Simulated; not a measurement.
The relaxed structure here is a generated cell of BAs: the first start was made by placing the elements on the sites of a structure type, and the end was not matched to a known phase here, so it may be hypothetical. Known forms of BAs include space group No. 216.

One stationary structure of BAs. Space group P4₂/mmc (No. 131). Method: r2SCAN (plane waves to 500 eV, PAW, scalar-relativistic).

```xyz
4
Lattice="3.1649 0.0000 0.0000 0.0000 3.1649 0.0000 0.0000 0.0000 5.6996" Properties=species:S:1:pos:R:3 pbc="T T T"
B      0.0000     1.5824     0.0000
B      1.5824     0.0000     2.8498
As     1.5824     1.5824     1.4249
As     1.5824     1.5824     4.2747
```

* **Volume per atom**: 14.27 Å³
* **Density**: 4.99 g/cm³
* **Band gap**: zero (metallic)
* **Density of states at the Fermi level**: about 0.30 states/eV/atom (0.05 eV Fermi–Dirac broadening, 15×15×8 k-mesh)
* **Shortest distances**: As–B 2.13 Å; As–As 2.85 Å; B–B 3.16 Å
* **k-mesh**: 15×15×8

Band energies at high-symmetry points (eV from the Fermi level; labels of this space group; no spin-orbit coupling), from −5 eV up to 2.6 eV:

```json
[
 {"point": "Γ", "energies": "-2.90 -2.90 -1.66 2.03 2.05 2.05 2.07 2.07"},
 {"point": "X", "energies": "-3.25 -1.88 1.16"},
 {"point": "M", "energies": "-2.45 0.17 0.73 0.73"},
 {"point": "Z", "energies": "-2.36 -2.36 -0.64 -0.64"},
 {"point": "R", "energies": "-4.75 -3.50 -1.67 -0.59 1.99 2.31"},
 {"point": "A", "energies": "-2.08 -2.08 -1.49 -1.49"}
]
```

No spin polarisation in the result.

The run could not lower the symmetry of its start; a shaken copy of this end point relaxes with r2SCAN to P222 (No. 16), 0.45 eV/atom lower.
